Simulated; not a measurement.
Input file:

```yaml
crystal:
  lattice:
    - [4.6964014993, 0.0, -0.29518242]
    - [0.0, 4.7205572606, 0.0]
    - [-0.29518242, 0.0, 4.8049302357]
  atoms:
    - { symbol: Li, position: [-0.0002980301, 0.0, 0.0030158858] }
    - { symbol: "Y", position: [0.492220821, 0.5, -0.0058219899] }
    - { symbol: "Y", position: [0.5046152935, 0.0, 0.5033930557] }
    - { symbol: "Y", position: [0.0034619156, 0.5, 0.4994130484] }
basis:
  ecutwfc: 420
kpoints:
  mp_grid: { grid: [8, 8, 8] }
hamiltonian:
  xc: pbe
scf:
  occupations: { method: gaussian, width: 0.1 }
output:
  forces: true
  stress: true
  eigenvalues: true
  populations: true
```

Command:
```bash
dft run input.yaml --threads 1 --pin off --max-ram 1331MiB --backend cpu --events-out ev --progress --plain --runs-dir out
```

The calculation used an electronic-structure code, DFT PBE, scalar-relativistic, plane waves, PAW.

From the run's log, abridged:

```
Pseudopotentials: kind: paw
Pseudopotential: Li, paw, valence charge 3, recommended cutoff 420 eV (normal)
Pseudopotential: Y, paw, valence charge 11, recommended cutoff 420 eV (normal)
Functional definition: PBE
Crystal: 4 atoms, lattice volume = 106.112 Å³
Basis set: ecut = 420 eV, 2053 PW (Γ), exchange–correlation on 64×64×72 points (8 copies of the dense FFT grid, shifted against one another)
Bands: 22, of which v1, the nominal top of the filled ones, is band 18 counted from 1 (17 counted from 0)
Symmetry: 2 space group operations
Space group: Pm (ITA 6), of the structure as read, at distance tolerance 4.7e-5 Å
k-points: 170 of 512 (time reversal used)
Initial density: superposition of atomic densities (neutral atoms: chi_scale 0, normalization atom), corrected by the library's trained network
Initial wavefunctions: pseudopotential atomic-orbital guess
Functional: x = pbe(κ = 0.804, μ = 0.21951497), c = pbe(β = 0.06672455)
SCF iter   1: F=—  HF=-11749.620645 eV  |F-HF|=—  |Δ(HF+E_count)|=         —  Δρ=2.56e-3  dr2=1.35e-2  ethr=1.77e-3  ⟨swp⟩=4.4  Hψ=15542  notcnv=0
SCF iter   2: F=—  HF=-11749.617732 eV  |F-HF|=—  |Δ(HF+E_count)|=   2.91e-3  Δρ=1.54e-3  dr2=4.79e-3  ethr=3.75e-5  ⟨swp⟩=1.2  Hψ=5398  notcnv=0
SCF iter   3: F=—  HF=-11749.617247 eV  |F-HF|=—  |Δ(HF+E_count)|=   4.85e-4  Δρ=3.04e-4  dr2=1.10e-4  ethr=1.33e-5  ⟨swp⟩=2.0  Hψ=4432  notcnv=0
SCF iter   4: F=—  HF=-11749.617246 eV  |F-HF|=—  |Δ(HF+E_count)|=   1.49e-6  Δρ=7.76e-5  dr2=6.37e-6  ethr=3.07e-7  ⟨swp⟩=2.3  Hψ=6166  notcnv=0
SCF iter   5: F=—  HF=-11749.617250 eV  |F-HF|=—  |Δ(HF+E_count)|=   4.40e-6  Δρ=2.16e-5  dr2=4.66e-7  ethr=1.77e-8  ⟨swp⟩=2.0  Hψ=6320  notcnv=0
SCF iter   6: F=-11749.617250 eV  HF=-11749.617250 eV  |F-HF|=7.31e-9  |Δ(HF+E_count)|=   3.81e-8  Δρ=3.49e-6  dr2=2.02e-8  ethr=2.78e-10  ⟨swp⟩=5.1  Hψ=15234  notcnv=0
SCF 1 converged in 6 iterations: F = -11749.617250 eV  dr2 = 2.02e-8
SCF converged after 6 iterations
Free energy (F): -11749.617250 eV
Harris-Foulkes:  -11749.617250 eV  (|F-HF|=7.31e-9)
Internal energy: -11749.584626 eV  (E = F + TS)
E sigma→0 (E₀):  -11749.600938 eV
Entropy (-TS):   -0.032624 eV (-8.156 meV/atom)
Fermi energy:    9.029741 eV
--- Per-component energies (eV) ---
  E_band       = -436.759508
  E_kinetic    = 942.608001
  E_local      = -2010.631562  (includes V_loc(G=0)·N_el)
  E_nonlocal   = 118.996538
  E_hartree    = 648.742240
  E_xc         = -531.403571
  E_vxc        = -612.063689  (∫ρ·V_xc dr)
  E_paw        = -8497.680430  (= ΣΔE_a)
  E_vpaw       = -173.154394  (= ΣTr[D̂ρ^β])
  E_aug_tail   = 0.000023  (compensation charges beyond the density's cutoff)
  E_ewald      = -2420.215866
  E_smearing   = -0.032624  (= −TS)
--- Forces (eV/Å), atoms counted from 1 ---
  atom   1  Li     0.00076750     0.00000000    -0.01081057
  atom   2  Y      0.15825213     0.00000000     0.29417053
  atom   3  Y      0.05585622     0.00000000    -0.07690955
  atom   4  Y     -0.21487691     0.00000000    -0.20645053
--- Stress (GPa, compression-positive) ---
        4.722805       0.000000       3.382702
        0.000000       4.180336       0.000000
        3.382702       0.000000       4.756620
  P = ⅓ Tr σ = 4.5533 GPa (45.533 kbar)
--- Band table (eV; the first three rows and the last of 170) ---
  k-point 0: bands = ["-36.2953", "-33.4817", "-33.3445", "-33.2803", "-13.9765", "-13.8070", "-13.6974", "-13.4568", "-13.3166", "-13.2720", "-13.1598", "-13.1205", "-12.9587", "4.4836", "6.7991", "8.1851", "8.2828", "8.3520", "8.5499", "8.8202", "11.2126", "11.3898"]
  k-point 1: bands = ["-36.2953", "-33.4770", "-33.3458", "-33.2839", "-13.9457", "-13.7933", "-13.6875", "-13.4557", "-13.3247", "-13.2792", "-13.1708", "-13.1277", "-12.9948", "4.6216", "6.8973", "8.1098", "8.3907", "8.4260", "8.6386", "8.8516", "11.0442", "11.0966"]
  k-point 2: bands = ["-36.2953", "-33.4641", "-33.3502", "-33.2926", "-13.8598", "-13.7565", "-13.6595", "-13.4511", "-13.3493", "-13.3033", "-13.2054", "-13.1435", "-13.0846", "5.0129", "7.1391", "7.8282", "8.6289", "8.7268", "8.9101", "8.9251", "10.6907", "10.7625"]
  k-point 169: bands = ["-36.2952", "-33.4122", "-33.3881", "-33.3035", "-14.1203", "-13.7735", "-13.7408", "-13.7082", "-13.1850", "-13.1437", "-13.1343", "-13.1053", "-12.9582", "7.1349", "7.4287", "7.5925", "7.8476", "9.4327", "9.5342", "10.0778", "10.1842", "10.6630"]
--- Löwdin populations: 4 sites ---
  site symbol q [e]
     0     Li      2.6531
     1      Y     11.0395
     2      Y     11.0371
     3      Y     11.0618
  spilling = 0.005792 (of n_electrons = 36.000000)
```

Self-consistency was reached.

Timing: the PBE single point behind this (4 atoms in its input) took 28 s (wall time) on one thread (processor not recorded). The program was a development build.
